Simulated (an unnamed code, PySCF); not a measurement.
**Question.** A design asks for atomisation energy 570 to 820 kcal/mol (CCSD(T)/CBS(cc-pV(T+d)Z,cc-pV(Q+d)Z) + [CCSDT(Q) - CCSD(T)]/cc-pV(D+d)Z + core + X2C, the unnamed code); orbital gap 6.6 to 10 eV (PBE0/def2-TZVP, PySCF). Which of the computed substances qualify?

**Answer.** This is not unique; one that fits is 

```
substance                       atomisation energy  orbital gap                                                                                            conditions
------------------------------  ------------------  -----------  ----------------------------------------------------------------------------------------------------
CH2FNOSi (SMILES O=C=N[SiH2]F)      728.4 kcal/mol      8.52 eV  electronic, to ground-state atoms. No spin-orbit coupling; gas phase, geometry B3LYP-D3(BJ)/def2-SVP
```

Stability and synthesis are not judged here.
